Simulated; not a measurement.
Si2Mo (MoSi2 or CaC2 type) was relaxed and computed twice (plane waves, PAW), once with PBE and once with PBEsol.

|  | run 1 | run 2 |
|---|---|---|
| cell | a = 3.2171 Å, b = 3.2171 Å, c = 7.8730 Å, α = 90.00°, β = 90.00°, γ = 90.00° | a = 3.190 Å, b = 3.190 Å, c = 7.821 Å, α = 90.00°, β = 90.00°, γ = 90.00° |
| ΔH_f (eV/atom) | -0.49 | -0.60 |
| B₀ by P(V) fit (GPa) | 204 | 218 |

Question: Which run used which functional?

Answer: Run 1 is PBE, run 2 is PBEsol.

All cells were relaxed under the symmetry of their starts (and spin orders); stability against distortions was not tested throughout. Named crystals with no word on spin ran without spin polarisation. Scalar-relativistic: spin–orbit coupling is off unless named, which matters more the heavier the elements.

Potentials: the earlier of the program's two PAW sets. The files were generated under PBE; for other functionals the program regenerates the frozen cores, and for LDA and PBEsol the local potential too.

The program is a plane-wave DFT code.

Formation energies count from the lowest solids of the elements computed at the same level, not from gases.
